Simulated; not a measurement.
**Computed properties of KNbO3**

KNbO$_{3}$:
```
CELL_PARAMETERS angstrom
      3.94310     0.00000     0.00000
      0.00000     3.94310     0.00000
      0.00000     0.00000     3.99328
ATOMIC_POSITIONS crystal
  Nb 0.50000 0.50000 0.44212
  K  0.00000 0.00000 0.93095
  O  0.50000 0.50000 0.91188
  O  0.50000 0.00000 0.41052
  O  0.00000 0.50000 0.41052
```

Space group P4mm (No. 99); conventional cell a = b = 3.9431 Å, c = 3.9933 Å, α = β = γ = 90.00°.

Method: plane-wave PAW LDA. The cell and atoms are relaxed at this level. Other levels are named where they apply.

Cell and energy:

- Volume per atom = 12.42 Å³
- Density = 4.81 g/cm³
- Formation energy from the elements (no fitted shifts) = -2.70 eV/atom

Electronic structure:

- Band gap: 1.58 eV (indirect)
- Valence-band maximum: at A
- Conduction-band minimum: at Γ
- Smallest direct gap on the standard path: 2.41 eV
- Electron effective mass: 0.26, 0.26, 7.8 mₑ (principal values)
- Hole effective mass: 0.97, 0.97, 24 mₑ (principal values)

Mechanics:

Bulk modulus (Birch–Murnaghan fit): 154 GPa
Pressure derivative B′: 9.8

Dielectric response:

* **Electronic dielectric constant ε∞ (DFPT)**: 6.17 (xx = yy), 5.44 (zz)
* **Born charges (a third of the trace)**: Nb +8.76, K +1.15, O -3.42 to -3.07 e
* **Largest static χ(2) component**: 54 pm/V

Phonons:

- Highest zone-centre frequency (without LO–TO term): 571 cm⁻¹
- Zone-centre stability: unstable, softest mode 97i cm⁻¹
- Dynamical stability on the path: unstable, down to 102i cm⁻¹

This is a known high-temperature phase of the composition, computed here at zero pressure and temperature. The LDA relaxation kept the symmetry of its start. No spin polarisation was allowed. The references are the lowest solids computed at this level, not always the standard phases (solids in place of the gases). Spin–orbit coupling is left out wherever it is not named.

Potentials: the later of the program's two PAW sets.
